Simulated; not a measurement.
A starting guess for SiB2Os2:

```yaml
crystal:
  lattice:
    - [1.47580, -5.57940, 0.00000]
    - [1.47580, 5.57940, 0.00000]
    - [0.00000, 0.00000, 2.92330]
  atoms:
    - { symbol: Si, position: [0.00000, 0.00000, 0.00000] }
    - { symbol: Os, position: [0.35307, 0.64693, 0.50000] }
    - { symbol: Os, position: [0.64693, 0.35307, 0.50000] }
    - { symbol: B, position: [0.20579, 0.79421, 0.00000] }
    - { symbol: B, position: [0.79421, 0.20579, 0.00000] }
```

What pressure and largest force component does DFT-PBE with PAW potentials find here?

47.2 GPa and 3.99 eV/Å.

Cell and atoms are relaxed under the start's symmetry. What changes?

The volume grows by 11.1 % and the energy changes by -375 meV/atom; space group Cmmm. Structure at the end of this first relaxation, on a coarse k-mesh:
```yaml
crystal:
  lattice:
    - [1.44919, -6.56811, 0.00000]
    - [1.44919, 6.56811, 0.00000]
    - [0.00000, 0.00000, 2.80841]
  atoms:
    - { symbol: Si, position: [0.00000, 0.00000, 0.00000] }
    - { symbol: Os, position: [0.36690, 0.63310, 0.50000] }
    - { symbol: Os, position: [0.63310, 0.36690, 0.50000] }
    - { symbol: B, position: [0.21223, 0.78777, 0.00000] }
    - { symbol: B, position: [0.78777, 0.21223, 0.00000] }
```

The start of the workflow was typed in or built on a structure type; neither database checked (COD, Materials Project) lists it. The compound is hypothetical. Symmetry was held in the PBE relaxation; its stability against distortions is not shown here. The run is not spin-polarised. Its formation energy is positive at this level, so it is unstable against separation into the elements. Spin–orbit coupling is left out wherever it is not named.

Potentials: the later of the program's two PAW sets.
